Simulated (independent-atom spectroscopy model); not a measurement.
## Data sheet for RbMgH₃ from an independent-atom model

Density 2.622 g/cm³ (from a DFT-relaxed cell); formula mass 113 g/mol; mass fractions Rb 75.8 %, Mg 21.6 %, H 2.7 %.

**Electron mean free paths.** Calculated: TPP-2M for λ, Dirac partial waves of free atoms for elastic scattering, and the effective attenuation length L = λ(1 − 0.738 ω), ω being the single-scattering albedo. The TPP-2M gap parameter is set to 0, which shortens the paths if the solid is an insulator. Both formulas are extrapolated above 2 keV.

TPP-2M valence count per formula unit: 6; free-electron plasmon energy 10.8 eV.

| energy (eV) | inelastic λ (nm) | elastic (nm) | transport (nm) | albedo | attenuation length (nm) |
| --- | --- | --- | --- | --- | --- |
| 123 | 0.669 | 0.532 | 1.98 | 0.253 | 0.545 |
| 300 | 1.17 | 0.954 | 3.62 | 0.244 | 0.959 |
| 500 | 1.69 | 1.30 | 5.98 | 0.220 | 1.41 |
| 1000 | 2.86 | 1.98 | 13.6 | 0.174 | 2.49 |
| 1200 | 3.30 | 2.23 | 17.2 | 0.161 | 2.91 |
| 1400 | 3.73 | 2.46 | 21.1 | 0.150 | 3.32 |
| 5770 | 12.0 | 6.48 | 168 | 0.067 | 11.4 |
| 10000 | 19.2 | 9.69 | 398 | 0.046 | 18.5 |

**Core-loss edges.** Simulated for a thin specimen: atoms × partial cross section (first Born approximation, Dirac-Hartree-Slater continuum), single scattering, no white lines or giant resonances. Listed are K, p, d and f edges from 35 to 3200 eV; where a pair is split by more than 0.35 of the window only the lower edge is given, and overlap of windows is ignored.

Conditions: 200 keV beam, collection semi-angle 20 mrad, window 100 eV.

| edge (eV) | assignment | relative intensity | cross section (b) |
| --- | --- | --- | --- |
| 49 | Mg L2,3 | 100.0 | 201000 |
| 112 | Rb M4,5 | 36.2 | 72600 |
| 239 | Rb M2,3 | 3.7 | 7450 |
| 1303 | Mg K | 0.12 | 233 |
| 1804 | Rb L3 | 0.12 | 233 |

**Photon attenuation.** Computed as the mass-weighted sum of elemental attenuation coefficients from the Elam tables.

| hν (keV) | μ/ρ (cm²/g) | half-value layer (mm) | photo (%) | coherent (%) | incoherent (%) |
| --- | --- | --- | --- | --- | --- |
| 2.05 | 2822 | 0.000937 | 99.8 | 0.2 | 0.0 |
| 2.22 | 2596 | 0.00102 | 99.8 | 0.2 | 0.0 |
| 2.99 | 1227 | 0.00216 | 99.7 | 0.3 | 0.0 |
| 5 | 317.8 | 0.00832 | 99.1 | 0.9 | 0.0 |
| 8.048 | 87.46 | 0.0302 | 97.7 | 2.3 | 0.1 |
| 10 | 48.24 | 0.0548 | 96.5 | 3.3 | 0.2 |
| 59.54 | 2.369 | 1.12 | 89.2 | 5.2 | 5.6 |
| 200 | 0.1819 | 14.5 | 31.9 | 7.7 | 60.4 |
| 356 | 0.1066 | 24.8 | 10.4 | 4.3 | 85.3 |
| 661.7 | 0.07444 | 35.5 | 3.0 | 1.8 | 95.2 |

**Photoelectron survey.** Peak areas are calculated for a homogeneous solid (computed cross sections, dipole angular factors, TPP-2M paths, tabulated binding energies of the elements, no chemical shifts). The TPP-2M gap parameter is set to 0, which shortens the paths if the solid is an insulator. Listed are full shells bound by more than 14 eV, with kinetic energy above 150 eV and area above 1 % of the strongest (a doublet is listed only if both partners pass the cuts on binding and kinetic energy, and then whole if its stronger partner passes 1 %); Auger lines and the 2s levels of N, O and F are left out, and shallow levels are bands in real solids.

Conditions: photon energy 1486.7 eV, 60° between source and analyser.

```
binding energy (eV)  assignment  relative intensity
               15.3    Rb 4p3/2                11.6
               16.3    Rb 4p1/2                 6.1
               30.5       Rb 4s                 7.2
               49.3       Mg 2p                 8.8
               88.6       Mg 2s                16.0
              112.0    Rb 3d5/2                64.8
              113.0    Rb 3d3/2                44.6
              239.1    Rb 3p3/2               100.0
              248.7    Rb 3p1/2                51.3
              326.7       Rb 3s                43.0
             1303.0       Mg 1s                72.4
```
